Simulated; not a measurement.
TiPbO$_{3}$ (cubic perovskite), relaxed and computed with several functionals (plane waves, PAW).

| functional | a (Å) | gap (eV) | B₀ by P(V) fit (GPa) |
|---|---|---|---|
| LDA | (withheld) | (withheld) | (withheld) |
| HSE06 | 3.923 | 2.72 | 198 |
| r²SCAN | 3.936 | 1.93 | 193 |

**Question.** What belongs in the gaps?

**Answer.** 
- LDA, a (Å): 3.885
- LDA, gap (eV): 1.52
- LDA, B₀ by P(V) fit (GPa): 206

Not the usual ambient phase: TiPbO3, cubic perovskite. Unstable at this level: TiPbO3, cubic perovskite with LDA; TiPbO3, cubic perovskite with r²SCAN. All cells were relaxed under the symmetry of their starts (and spin orders); stability against distortions was not tested throughout. Rows with no word on spin ran without spin polarisation. Scalar-relativistic: spin–orbit coupling is off unless named, which matters more the heavier the elements.

Potentials: the earlier of the program's two PAW sets. The files were generated under PBE; for other functionals the program regenerates the frozen cores, and for LDA and PBEsol the local potential too.

The program is a plane-wave DFT code.
